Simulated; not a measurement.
**MoS: computed property card**

MoS:
```xyz
2
Lattice="2.9988 0.0000 0.0000 0.0000 2.9988 0.0000 0.0000 0.0000 2.9988" Properties=species:S:1:pos:R:3 pbc="T T T"
Mo     0.0000     0.0000     0.0000
S      1.4994     1.4994     1.4994
```

Space group Pm-3m (No. 221), CsCl type; conventional cell a = b = c = 2.9988 Å, α = β = γ = 90.00°.

Method: r²SCAN (plane waves, PAW). Structure relaxed to zero pressure with the same functional. Other levels are named where they apply.

**Cell and energy**

```json
{
  "volume_per_atom": "13.48 Å³",
  "density": "7.88 g/cm³",
  "Formation energy from the elements (no fitted shifts)": "-0.16 eV/atom"
}
```

**Electronic structure**

```json
{
  "electronic_character": "metallic (no gap)",
  "Density of states at the Fermi level": "0.64 states/eV per atom (mean over ±0.08 eV)",
  "Gap with spin–orbit coupling": "none (metallic)"
}
```

**Mechanics**

```json
{
 "Bulk modulus (Birch–Murnaghan fit)": "224 GPa",
 "Pressure derivative B′": "4.8",
 "Elastic constants (relaxed ions, GPa)": "C11 = 477, C12 = 97.7, C44 = 114",
 "mechanical_stability": "stable (all eigenvalues of C positive)",
 "hill_bulk_and_shear_moduli": "224 and 140 GPa",
 "Young's modulus": "347 GPa",
 "Poisson's ratio": "0.24",
 "debye_temperature_from_the_elastic_constants": "584 K"
}
```

**Charges**

```json
{
  "bader_charges": "Mo +0.97, S -0.97 e"
}
```

A made-up cell: these elements were put on the sites of a structure type; neither database checked (COD, Materials Project) lists it. Whether it is the stable phase at ambient conditions was not checked. The cell was relaxed with r²SCAN under the symmetry of its start; its stability against distortions is not shown here. The run is not spin-polarised. As this level gives no gap, shear constants depend on the k-mesh and smearing (Fermi–Dirac, 0.1 eV here). The references are the lowest solids computed at this level, not always the standard phases. Spin–orbit coupling is left out wherever it is not named.

Potentials: the earlier of the program's two PAW sets. The files were generated under PBE; for other functionals the program regenerates the frozen cores, and for LDA and PBEsol the local potential too.
